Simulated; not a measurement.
Ga₂CoO₄:
```
CELL_PARAMETERS angstrom
      0.00000     4.16852     4.16852
      4.16852     0.00000     4.16852
      4.16852     4.16852     0.00000
ATOMIC_POSITIONS crystal
  Ga 0.37500 0.87500 0.37500
  Ga 0.87500 0.37500 0.37500
  Ga 0.37500 0.37500 0.37500
  Ga 0.37500 0.37500 0.87500
  Co 0.75000 0.75000 0.75000
  Co 0.00000 0.00000 0.00000
  O  0.13673 0.13673 0.13673
  O  0.61327 0.61327 0.16018
  O  0.13673 0.58982 0.13673
  O  0.16018 0.61327 0.61327
  O  0.58982 0.13673 0.13673
  O  0.61327 0.16018 0.61327
  O  0.13673 0.13673 0.58982
  O  0.61327 0.61327 0.61327
```
The run is spin-polarised; directions of the spins, atom by atom: 0 0 0 0 ↓ ↑ 0 0 0 0 0 0 0 0.

Relaxed with r²SCAN. Special points in fractions of this cell's reciprocal vectors: Γ (0.000, 0.000, 0.000); X (0.500, 0.000, 0.500); U (0.625, 0.250, 0.625); K (0.375, 0.375, 0.750); L (0.500, 0.500, 0.500); W (0.500, 0.250, 0.750).

**Question.** List the band energies nearest the valence-band maximum at these points for r²SCAN (plane waves, PAW).

**Answer.** In eV from the valence-band maximum; about four levels below and three above (degenerate sets whole), none deeper than 8.9 eV; points with the same levels are listed once.

| k | below | above |
|---|---|---|
| Γ ↑ | -1.21 -1.21 -1.21 -0.23 -0.23 | 1.68 2.48 2.48 2.48 |
| X ↑ | -1.46 -1.46 -1.19 -0.39 0.00 | 2.29 2.53 2.53 |
| U ↑ | -1.43 -1.19 -0.32 -0.08 | 2.32 2.44 2.58 |
| L ↑ | -1.25 -1.25 -0.21 -0.21 | 2.15 2.62 2.62 |
| W ↑ | -1.40 -1.20 -0.30 -0.11 | 2.34 2.45 2.53 |

Space group Fd-3m (spinel). The first step of the workflow began from a Materials Project structure, measured or hypothetical; the Crystallography Open Database copy checked does not list it. Its standing as an ambient phase is unchecked. The r²SCAN relaxation kept the symmetry of its start, as lowered by the spin order; whether a distortion lowers the energy is not shown. The final state is antiferromagnetic, chosen from 2 collinear starts compared on coarse meshes (ties went to the first, and starts can fall back to one state), not a proven ground state. Other orbital occupations within this spin state were not tried. No Hubbard U is applied. Point labels and valley counts follow the cell and symmetry of the run, lower than the named group. Scalar-relativistic: spin–orbit coupling is off unless named, which matters more the heavier the elements.

Potentials: the later of the program's two PAW sets.
